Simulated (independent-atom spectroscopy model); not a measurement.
# X-ray reflectivity of C / InP

Simulated: specular X-ray reflectivity by Parratt recursion with Névot-Croce roughness and Henke factors; no beam divergence or background; θ is the grazing angle of incidence, not 2θ. Photon energy 8047.8 eV; layers from the top.

```
layer  density (g/cm³)  thickness (nm)  roughness of its top (nm)
    C             2.15            4.11                       0.22
  InP             4.81       substrate                       0.97
```

| θ (°) | log₁₀ R |
| --- | --- |
| 0.1 | -0.01 |
| 0.15 | -0.02 |
| 0.2 | -0.04 |
| 0.25 | -0.08 |
| 0.3 | -0.37 |
| 0.35 | -1.21 |
| 0.4 | -1.80 |
| 0.45 | -2.34 |
| 0.5 | -2.93 |
| 0.55 | -3.70 |
| 0.6 | -4.73 |
| 0.65 | -4.13 |
| 0.7 | -3.76 |
| 0.75 | -3.59 |
| 0.8 | -3.53 |
| 0.85 | -3.51 |
| 0.9 | -3.53 |
| 0.95 | -3.58 |
| 1 | -3.64 |
| 1.05 | -3.73 |
| 1.1 | -3.82 |
| 1.15 | -3.93 |
| 1.2 | -4.05 |
| 1.25 | -4.17 |
| 1.3 | -4.30 |
| 1.35 | -4.42 |
| 1.4 | -4.54 |
| 1.45 | -4.66 |
| 1.5 | -4.75 |
| 1.55 | -4.83 |
| 1.6 | -4.90 |
| 1.65 | -4.95 |
| 1.7 | -5.00 |
| 1.75 | -5.04 |
| 1.8 | -5.07 |
| 1.85 | -5.11 |
| 1.9 | -5.16 |
| 1.95 | -5.20 |
| 2 | -5.25 |
| 2.05 | -5.30 |
| 2.1 | -5.35 |
| 2.15 | -5.40 |
| 2.2 | -5.45 |
| 2.25 | -5.50 |
| 2.3 | -5.55 |
| 2.35 | -5.60 |
| 2.4 | -5.65 |
| 2.45 | -5.70 |
| 2.5 | -5.74 |
| 2.55 | -5.79 |

The reflectivity stays below one half from 0.3° on. Away from its ends the grid shows 1 minimum deeper than 0.02 in log₁₀ R, and log₁₀ R is -5.8 at 2.55°.
